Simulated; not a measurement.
According to the unnamed program at the PBE level (PAW), LaAl2Si2 in the trigonal phase (P-3m1; La on 1a, Al on 2d, Si on 2d) relaxes to a = 4.248 Å, c = 6.994 Å. Against the elements it lies at -0.42 eV/atom, with no fitted shifts.

Electronic character: metallic (no gap).

The workflow started from a Materials Project entry (that database holds measured and hypothetical structures alike); the Crystallography Open Database copy checked does not list it. Whether it is the stable phase at ambient conditions was not checked. The PBE relaxation kept the symmetry of its start; its stability against distortions is not shown here. The references are the lowest solids computed at this level, not always the standard phases. Scalar-relativistic: spin–orbit coupling is off unless named, which matters more the heavier the elements.

Potentials: the later of the program's two PAW sets.
